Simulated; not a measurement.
A scan (energy over volume and axial ratio; atoms clamped) gave these values. Calculation: PBEsol (plane waves to 420 eV, PAW, scalar-relativistic).

| Quantity | Value |
|---|---|
| Shear modulus C′ = (C11 − C12)/2 (fit, atoms clamped) | -22 GPa |

Problem. Of these crystals, all scanned alike, which one is it?
A) hypothetical Ni (simple cubic)
B) hypothetical Au (diamond)
C) hypothetical Pd (diamond)

Solution. C, hypothetical Pd (diamond). The others have, for the shear modulus C′ = (C11 − C12)/2: Au -6 GPa, Ni 186 GPa

All were relaxed with their symmetry unable to fall. Au was placed on the diamond prototype; in this space group it isn't among the measured cells at hand, so it is a hypothetical phase, unless it forms under other conditions; the measured ambient cells at hand have space group No. 225. Ni was placed on the given prototype; in this space group it isn't among the measured cells at hand, so it is a hypothetical phase, unless it forms under other conditions; the measured ambient cells at hand have space group No. 225. Pd is run without spin polarisation. Pd was placed on the diamond prototype; in this space group it isn't among the measured cells at hand, so it is a hypothetical phase, unless it forms under other conditions; the measured ambient cells at hand have space group No. 225. Relaxed Ni ends ferromagnetic. Spin-orbit coupling is left out. Other magnetic orders were not checked, so this need not be the ground state. (This holds for the magnetic or f-shell members.) With partly filled bands, the response to shear is sensitive to the k mesh, so small differences along c/a are uncertain.

(Under strain, the slope of the energy per volume gives the stress and its curvature an elastic modulus.)
